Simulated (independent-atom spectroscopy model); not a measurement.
Model calculation of the refractive index n = 1 − δ + i β from Henke atomic scattering factors, independent atoms; the tables cover 30 eV to 30 keV.

The intended calculation: CsMnCrF₆, density 3.776 g/cm³, photon energy 1740 eV.

**Question.** The run returned δ = 2.247e-01 and β = 4.663e-02. What was wrong with the input?

**Answer.** The density was typed in kg/m³, 1000 times too large, and δ and β scale with it. The sound input gives δ = 2.247e-04 and β = 4.663e-05. The typed input was:

```yaml
formula: CsMnCrF6
density: 3776   # g/cm3
photon_energy: 1740   # eV
```
